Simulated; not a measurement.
Input:

GaRu₃C:
```cif
data_CGaRu3
_chemical_formula_sum 'Ga1 Ru3 C1'
_space_group_name_H-M_alt 'P 1'
_space_group_IT_number 1
_cell_length_a 3.97778
_cell_length_b 3.97778
_cell_length_c 3.97778
_cell_angle_alpha 90.000
_cell_angle_beta 90.000
_cell_angle_gamma 90.000
loop_
_space_group_symop_operation_xyz
  'x, y, z'
loop_
_atom_site_label
_atom_site_type_symbol
_atom_site_fract_x
_atom_site_fract_y
_atom_site_fract_z
_atom_site_occupancy
Ga1 Ga 0.00000 0.00000 0.00000 1
Ru1 Ru 0.00000 0.50000 0.50000 1
Ru2 Ru 0.50000 0.00000 0.50000 1
Ru3 Ru 0.50000 0.50000 0.00000 1
C1 C 0.50000 0.50000 0.50000 1
```

This is the PBEsol-relaxed structure.

Problem. All from PBEsol (plane waves, PAW), unless another level is named. Estimate the Debye temperature from the elastic constants.

Solution. 522 K.

Problem. And the elastic constants (relaxed ions, GPa)?

Solution. C11 = 547, C12 = 140, C44 = 103.

Problem. And the highest zone-centre frequency?

Solution. 16.94 THz.

Space group Pm-3m (anti-perovskite). The start of the workflow was typed in or built on a structure type; neither database checked (COD, Materials Project) lists it. Whether it is the stable phase at ambient conditions was not checked. Symmetry was held in the PBEsol relaxation; phonons show weakly imaginary modes. The run is not spin-polarised. As this level gives no gap, shear constants depend on the k-mesh and smearing (Fermi–Dirac, 0.1 eV here). As this level gives no gap, phonon frequencies hold no LO–TO term and depend on the k-mesh and smearing (Fermi–Dirac, 0.1 eV here).

Potentials: the earlier of the program's two PAW sets. The files were generated under PBE; for other functionals the program regenerates the frozen cores, and for LDA and PBEsol the local potential too.
